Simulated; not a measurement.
## MoS₂: ³³S NMR of the central transition

Cell: a computed structure from the Materials Project (it need not be an observed phase), its atoms then relaxed with PBE in this cell.

```cif
data_MoS2
_symmetry_space_group_name_H-M 'P6_3/mmc'
_symmetry_Int_Tables_number 194
_cell_length_a 3.1854
_cell_length_b 3.1854
_cell_length_c 13.1784
_cell_angle_alpha 90.000
_cell_angle_beta 90.000
_cell_angle_gamma 120.000
loop_
_atom_site_label
_atom_site_type_symbol
_atom_site_symmetry_multiplicity
_atom_site_Wyckoff_symbol
_atom_site_fract_x
_atom_site_fract_y
_atom_site_fract_z
Mo Mo 2 b 0.0000 0.0000 0.2500
S S 4 f 0.3333 0.6667 0.3684
```

One atom of each set is listed.

All values are calculated (DFT, r2SCAN, plane waves and PAW, scalar-relativistic, collinear spin, 500 eV cutoff, Γ-centred 11×11×3 k-points, Fermi–Dirac smearing 0.02 eV), not measured. Start moments as typed (μB): 2 on each Mo, none on the rest.

³³S has I = 3/2 and Q = -69.40 mb (Pyykkö 2018); at 14.1 T its Larmor frequency is ν₀ = 46.1 MHz. Only the quadrupole interaction is simulated: positions count from each site's isotropic chemical shift, and shift anisotropy, dipolar and J coupling are left out.

**Question.** What does the ³³S spectrum (static powder) show for each site?

**Answer.** 

```csv
site,first shell,C_Q (MHz),η,P_Q (MHz),δ_QIS (ppm),breadth (kHz)
S,3 Mo at 2.41 Å,9.45,0.00,9.45,-1049,252
```

δ_QIS = −(ν_Q²/30ν₀²)[I(I+1) − 3/4](1 + η²/3) × 10⁶ ppm with ν_Q = 3|C_Q|/[2I(2I−1)]; it falls as 1/B₀² in ppm, and the breadth as 1/B₀ in kHz.

An axis of threefold or higher order runs through S, so V_zz lies along it and η is zero.

The program didn't check the stability of this electronic state in full, so a lower one may lie near. Without spin–orbit coupling (the program notes it for Mo) the gradients can shift by some per cent, and by up to a factor of two, as the program warns. The start moments die out, and the run ends without spin.

The run behind this (6 atoms in its input) took 27 s of wall time on 4 threads of Intel Xeon Platinum 8259CL (Skylake/Cascade Lake), with a peak memory of 0.92 GiB. Command: `dft run input.yaml --threads 4 --pin off --max-ram 10240MiB --backend cpu --events-out ev --progress --plain --runs-dir out`. The host was shared, so the time is rough. The program was a development build.
